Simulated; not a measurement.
A relaxation computed with an electronic-structure code, from input to last step.

```yaml
crystal:
  lattice:
    - [0.0, 3.936524045, 3.936524045]
    - [3.936524045, 0.0, 3.936524045]
    - [3.936524045, 3.936524045, 0.0]
  atoms:
    - { symbol: Mg, position: [0.0, 0.0, 0.0] }
    - { symbol: Pt, position: [0.5, 0.0, 0.0] }
    - { symbol: Pt, position: [0.0, 0.5, 0.5] }
    - { symbol: Pt, position: [0.0, 0.5, 0.0] }
    - { symbol: Pt, position: [0.5, 0.0, 0.5] }
    - { symbol: Pt, position: [0.0, 0.0, 0.5] }
    - { symbol: Pt, position: [0.5, 0.5, 0.0] }
    - { symbol: Pt, position: [0.5, 0.5, 0.5] }
basis:
  ecutwfc: 420
kpoints:
  mp_grid: { grid: [4, 4, 4] }
hamiltonian:
  xc: pbe
scf:
  occupations: { method: gaussian, width: 0.1 }
  lower_state_search: "off"
output:
  forces: true
  stress: true
  eigenvalues: true
relax:
  adjacent_minimum: "off"
  f_tol: 0.04
  max_steps: 70
  cell: { stress_tol: 0.4 }
```

```bash
dft run input.yaml --threads 1 --pin off --max-ram 2560MiB --backend cpu --events-out ev --progress --plain --runs-dir out
```

Method: DFT PBE, scalar-relativistic, plane waves, PAW.

Of 4 frames 4 are shown, positions in Å and forces in eV/Å; the SCF threshold varies from step to step. Steps run on the plane waves of an earlier cell, with a Pulay correction in the pressure. The basis is chosen afresh for the last frame, the zero of the energies, and at times for earlier ones too; energy and pressure step there, also at an unchanged geometry. The mark taken_back stands on steps that the optimiser undid.

```xyz
8
Lattice="0.0000 3.9365 3.9365 3.9365 0.0000 3.9365 3.9365 3.9365 0.0000" Properties=species:S:1:pos:R:3:forces:R:3 pbc="T T T" step=1 free_energy_over_end_meV_per_atom=4.03 pressure_GPa=4.48
Mg    0.0000    0.0000    0.0000    0.0000    0.0000    0.0000
Pt    0.0000    1.9683    1.9683    0.0000    0.0000    0.0000
Pt    3.9365    1.9683    1.9683    0.0000    0.0000    0.0000
Pt    1.9683    0.0000    1.9683    0.0000    0.0000    0.0000
Pt    1.9683    3.9365    1.9683    0.0000    0.0000    0.0000
Pt    1.9683    1.9683    0.0000    0.0000    0.0000    0.0000
Pt    1.9683    1.9683    3.9365    0.0000    0.0000    0.0000
Pt    3.9365    3.9365    3.9365    0.0000    0.0000    0.0000
8
Lattice="0.0000 4.0047 4.0047 4.0047 0.0000 4.0047 4.0047 4.0047 0.0000" Properties=species:S:1:pos:R:3:forces:R:3 pbc="T T T" step=2 free_energy_over_end_meV_per_atom=11.11 pressure_GPa=-6.54 taken_back
Mg    0.0000    0.0000    0.0000    0.0000    0.0000    0.0000
Pt    0.0000    2.0024    2.0024    0.0000    0.0000    0.0000
Pt    4.0047    2.0024    2.0024    0.0000    0.0000    0.0000
Pt    2.0024    0.0000    2.0024    0.0000    0.0000    0.0000
Pt    2.0024    4.0047    2.0024    0.0000    0.0000    0.0000
Pt    2.0024    2.0024    0.0000    0.0000    0.0000    0.0000
Pt    2.0024    2.0024    4.0047    0.0000    0.0000    0.0000
Pt    4.0047    4.0047    4.0047    0.0000    0.0000    0.0000
8
Lattice="0.0000 3.9637 3.9637 3.9637 0.0000 3.9637 3.9637 3.9637 0.0000" Properties=species:S:1:pos:R:3:forces:R:3 pbc="T T T" step=3 free_energy_over_end_meV_per_atom=0.13 pressure_GPa=-0.31
Mg    0.0000    0.0000    0.0000    0.0000    0.0000    0.0000
Pt    0.0000    1.9818    1.9818    0.0000    0.0000    0.0000
Pt    3.9637    1.9818    1.9818    0.0000    0.0000    0.0000
Pt    1.9818    0.0000    1.9818    0.0000    0.0000    0.0000
Pt    1.9818    3.9637    1.9818    0.0000    0.0000    0.0000
Pt    1.9818    1.9818    0.0000    0.0000    0.0000    0.0000
Pt    1.9818    1.9818    3.9637    0.0000    0.0000    0.0000
Pt    3.9637    3.9637    3.9637    0.0000    0.0000    0.0000
8
Lattice="0.0000 3.9637 3.9637 3.9637 0.0000 3.9637 3.9637 3.9637 0.0000" Properties=species:S:1:pos:R:3:forces:R:3 pbc="T T T" step=4 free_energy_over_end_meV_per_atom=0.00 pressure_GPa=-0.32
Mg    0.0000    0.0000    0.0000    0.0000    0.0000    0.0000
Pt    0.0000    1.9818    1.9818    0.0000    0.0000    0.0000
Pt    3.9637    1.9818    1.9818    0.0000    0.0000    0.0000
Pt    1.9818    0.0000    1.9818    0.0000    0.0000    0.0000
Pt    1.9818    3.9637    1.9818    0.0000    0.0000    0.0000
Pt    1.9818    1.9818    0.0000    0.0000    0.0000    0.0000
Pt    1.9818    1.9818    3.9637    0.0000    0.0000    0.0000
Pt    3.9637    3.9637    3.9637    0.0000    0.0000    0.0000
```

Time: 37 s on 1 thread of Intel(R) Xeon(R) Platinum 8259CL CPU @ 2.50GHz (Skylake/Cascade Lake), with other jobs on the host, peak memory 0.49 GiB.

The k mesh is coarse. Spin–orbit coupling is left out, which can shift energies with elements as heavy as these.